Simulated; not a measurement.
C:
```
C
1.0
    1.25154     0.72258     6.21250
   -1.25154     0.72258     6.21250
    0.00000    -1.44515     6.21250
C
6
Direct
  0.73567   0.73567   0.73567
  0.81935   0.81935   0.81935
  0.18065   0.18065   0.18065
  0.26433   0.26433   0.26433
  0.95879   0.95879   0.95879
  0.04121   0.04121   0.04121
```

Relaxed with PBEsol.

### Question
Give the optical modes at the zone centre with their infrared activity from DFPT, plane-wave PAW PBEsol.

### Answer
Transverse frequencies, without the LO–TO term; a row sums one degenerate level.

| ω (cm⁻¹) | degeneracy | IR ((D/Å)²/amu) | activity | symmetry |
|---|---|---|---|---|
| 464 | 2 | 0.00 | IR-inactive | Eu |
| 478 | 2 | 0.00 | IR-inactive | Eg |
| 877 | 1 | 0.00 | IR-inactive | A1g |
| 884 | 1 | 0.00 | IR-inactive | A2u |
| 1219 | 2 | 0.00 | IR-inactive | Eg |
| 1236 | 2 | 0.00 | IR-inactive | Eu |
| 1275 | 1 | 0.00 | IR-inactive | A1g |
| 1282 | 1 | 0.00 | IR-inactive | A2u |
| 1304 | 1 | 0.00 | IR-inactive | A1g |
| 1308 | 2 | 0.00 | IR-inactive | Eg |

Space group R-3m. The start of the workflow was typed in or built on a structure type; the Crystallography Open Database files this formula in space group No. 166, but the cells were not matched. It is not the phase usual at ambient conditions (space group No. 194, 227). The PBEsol relaxation kept the symmetry of its start; its stability against distortions is not shown here.

Potentials: the earlier of the program's two PAW sets. The files were generated under PBE; for other functionals the program regenerates the frozen cores, and for LDA and PBEsol the local potential too.
